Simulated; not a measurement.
CF4 on a (100) slab of TiC (Fm-3m (No. 225)), 4 planes, outer planes TiC (top) and TiC (bottom), 1 a cell of 36.8 Å², relaxed and still whole (its atoms last):

```xyz
37
Lattice="6.0686 0.0000 0.0000 0.0000 6.0686 0.0000 0.0000 0.0000 26.6899" Properties=species:S:1:pos:R:3 pbc="T T T"
Ti    1.5172    1.5172    8.0000
Ti    1.5172    4.5515    8.0000
Ti    4.5515    1.5172    8.0000
Ti    4.5515    4.5515    8.0000
C     3.0343    3.0343    8.0000
C     3.0343    0.0000    8.0000
C     0.0000    3.0343    8.0000
C     0.0000    0.0000    8.0000
Ti    3.0343    3.0343   10.1456
Ti    3.0343    0.0000   10.1456
Ti    0.0000    3.0343   10.1456
Ti    0.0000    0.0000   10.1456
C     4.5515    4.5515   10.1456
C     4.5515    1.5172   10.1456
C     1.5172    4.5515   10.1456
C     1.5172    1.5172   10.1456
Ti    4.5515    4.5520   12.2711
Ti    4.5516    1.5168   12.2710
Ti    1.5168    4.5521   12.2714
Ti    1.5169    1.5169   12.2713
C    -0.0004    0.0002   12.2873
C    -0.0003    3.0344   12.2868
C     3.0344    0.0002   12.2873
C     3.0344    3.0344   12.2865
Ti   -0.0006    0.0006   14.3680
Ti    0.0000    3.0345   14.3637
Ti    3.0342    0.0003   14.3657
Ti    3.0340    3.0344   14.3633
C     1.5175    1.5188   14.4875
C     1.5171    4.5510   14.4864
C     4.5510    1.5178   14.4911
C     4.5509    4.5510   14.4904
F     1.1129   -1.9487   17.9258
C     1.2033   -0.6263   18.0750
F     0.2148   -0.0283   17.3947
F     1.0904   -0.3144   19.3695
F     2.3853   -0.1996   17.6195
```

These are results of DFT PBE+D3(BJ), scalar-relativistic, plane waves, PAW, not measurements. Settings: cutoff 420 eV, Γ-centred mesh 3×3×1 on the computed 37-atom cell, Gaussian smearing of 0.10 eV; no spin polarisation. A dipole correction removes the field between periodic images along c.

It binds with 0.22 eV a molecule against the clean slab and the free molecule (no zero-point or thermal terms); its shortest contact is F–Ti 3.03 Å. Take first-order desorption with no barrier to adsorption, no reaction on the face and an assumed prefactor of 10^13 s⁻¹.

Problem. How long does a molecule stay at 473 K?

Solution. τ = ν⁻¹·exp(E/k_BT) with k_BT = 0.0408 eV: E/k_BT = 5.4, so τ ≈ 2×10^-11 s. At about one hit a site a second (10⁻⁶ mbar) the coverage is near τ × 1 s⁻¹, so a layer needs more than atmospheric pressure.

Problem. Where does its peak lie in a desorption experiment heated at 2 K/s?

Solution. The peak obeys E/(k_B·T_p²) = (ν/β)·exp(−E/k_BT_p). Solving gives T_p ≈ 84 K (E/k_BT_p = 30.3). An error of 0.1 eV in E moves it by about 38 K, and larger molecules have larger prefactors, which lowers it.

Problem. Is this physisorption or chemisorption?

Solution. The tightest contact, F–Ti 3.03 Å, is 1.40 times the sum of covalent radii, and deformation and lateral interaction add up to 0.00 eV; about 0.02 e cross the plane between them. This is physisorption.

Spin polarisation was left out, and a magnetic state may lie lower.

Wall time of the runs, where recorded: PBE+D3(BJ) cell relaxation (2 atoms), 3.3 s; PBE+D3(BJ) single point (3 runs, 5 to 37 atoms), 2.7 to 21 s each; PBE+D3(BJ) relaxation (4 runs, 5 to 37 atoms), 12 s to 7.8 min each. They ran on 4 threads of various Arm Neoverse and Intel Xeon processors. Launch command of the longest: `dft run input.yaml --threads 4 --pin off --max-ram 12288MiB --backend cpu --events-out ev --progress --plain --runs-dir out`. Each time covers all that its run computed. The hosts were shared, and the program was a development build.
